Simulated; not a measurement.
Si₃N₄ in space group I-43d (No. 220; N on 16c, Si on 12b) at seven volumes, the unnamed program at the PBEsol level (PAW), the cubic cell held fixed and the atoms relaxed at each. One row is withheld.

```json
[
 {"V (Å³/atom)": "8.740", "P (GPa)": "28.54", "gap on the k-mesh (eV)": "4.04"},
 {"V (Å³/atom)": "9.028", "P (GPa)": "17.87", "gap on the k-mesh (eV)": "4.06"},
 {"V (Å³/atom)": "9.316", "P (GPa)": "8.37", "gap on the k-mesh (eV)": "4.04"},
 {"V (Å³/atom)": "9.604", "P (GPa)": "0.00", "gap on the k-mesh (eV)": "3.98"},
 {"V (Å³/atom)": "9.892", "P (GPa)": "-7.31", "gap on the k-mesh (eV)": "3.86"},
 {"V (Å³/atom)": "10.181", "P (GPa)": "-13.66", "gap on the k-mesh (eV)": "3.74"},
 {"V (Å³/atom)": "10.469", "P (GPa)": "?", "gap on the k-mesh (eV)": "?"}
]
```

### Question
Fit the shown pressures and predict the withheld one.

### Answer
P = (3/2)B₀(x^(7/2) − x^(5/2))[1 + (3/4)(B′ − 4)(x − 1)] with x = (V₀/V)^(2/3). Least squares on the six rows gives V₀ = 9.606 Å³/atom, B₀ = 259 GPa, B′ = 3.29. At V = 10.469, x = 0.9443 and P = -19.32 GPa. The run itself gave -19.17 GPa.

### Question
Do the same for the gap.

### Answer
A parabola in y = ln(V/V₀) gives E_g = 3.97 + (-2.8)y + (-22)y² eV; at y = 0.0860 that is 3.57 eV. The run gave 3.62 eV, so the parabola fitted to the smaller volumes falls slightly too fast here; the edges may move to other bands or points.

The workflow started from an entry of the Crystallography Open Database (COD), which files this formula under 4 space groups. It is not the phase usual at ambient conditions (space group No. 176). Symmetry was held in the PBEsol relaxation; phonons on a q-mesh show no instability.

Potentials: the earlier of the program's two PAW sets. The files were generated under PBE; for other functionals the program regenerates the frozen cores, and for LDA and PBEsol the local potential too.
